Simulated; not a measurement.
# CmF3 in the BiF3-type structure

Method: LDA, scalar-relativistic; collinear spin; PAW, 420 eV, 10×10×10 k-mesh, Gaussian smearing of 0.05 eV. The datasets are the program's generated set soft_2.

```
CELL_PARAMETERS angstrom
0.00000 2.79731 2.79731
2.79731 0.00000 2.79731
2.79731 2.79731 0.00000
ATOMIC_POSITIONS crystal
Cm 0.00000 0.00000 0.00000
F 0.50000 0.50000 0.50000
F 0.25000 0.25000 0.25000
F 0.75000 0.75000 0.75000
```

The cell came from substitution into a structure type; whether the compound takes it is for experiment to say.

Magnetic state: ferromagnetic, site spin moments Cm 6.46 μB.

Question: Which orbitals make up the states within about 0.6 eV of each band edge?

Answer: Valence edge: Cm 5f 89 %, F 2p 11 %. Conduction edge: Cm 5f 98 %. Shares are among the projected shells; the gap is 2.69 eV.

Density of states (tetrahedra, averaged over 0.3 eV; states/eV per cell of 4 atoms; energy in eV from the Fermi level):

| E (eV) | DOS |
| --- | --- |
| -6.70 | 4.7 |
| -6.40 | 4.0 |
| -6.10 | 4.4 |
| -5.80 | 5.7 |
| -5.50 | 5.7 |
| -5.20 | 4.9 |
| -4.90 | 0.4 |
| -4.60 | 0.0 |
| -4.30 | 0.0 |
| -4.00 | 0.8 |
| -3.70 | 3.5 |
| -3.40 | 9.1 |
| -3.10 | 6.6 |
| -2.80 | 0.0 |
| -2.50 | 0.0 |
| -2.20 | 3.0 |
| -1.90 | 10.9 |
| -1.60 | 7.8 |
| -1.30 | 1.7 |
| -1.00 | 0.0 |
| -0.70 | 0.0 |
| -0.40 | 0.0 |
| -0.10 | 0.0 |
| 0.20 | 0.0 |
| 0.50 | 0.0 |
| 0.80 | 0.0 |
| 1.10 | 0.0 |
| 1.40 | 2.5 |
| 1.70 | 13.2 |
| 2.00 | 7.7 |
| 2.30 | 0.0 |
| 2.60 | 0.0 |
| 2.90 | 0.0 |
| 3.20 | 0.0 |
| 3.50 | 0.0 |
| 3.80 | 0.1 |
| 4.10 | 0.2 |

Formal charges Cm³⁺, F⁻ leave Cm³⁺ with an open 5f⁷ shell. A part-filled shell gives a gap only if something splits it: here on each such atom exchange fills one spin channel and leaves the other empty, so the half-filled shell acts almost as a closed one, and the gap is 2.69 eV.

Without a U the empty f levels lie too low, so this edge is partly the functional's doing; with a U it could pass to the Cm d band and the gap widen.

Hund's first rule gives Cm³⁺ with 7 f electrons 7 unpaired spins, a spin moment of 7 μB; the run has 6.46 μB on Cm (atomic spheres) and 7.15 f electrons on orthogonalised orbitals. The moment is close to the ion's, so in this run the shell is localised and nearly fully polarised.

Semilocal functionals without a U place occupied f levels too high and empty ones too low, so gaps that touch them come out too small. No spin–orbit coupling, a notable omission for heavy elements. Site moments are of spin, integrated over atomic spheres. Only parallel moments were tried, so the real magnetic order may be another.

Cost: the run behind this (4 atoms in its input, 2 SCF iterations) took 8.1 s of wall time on 4 threads (processor not recorded). The program was a development build.
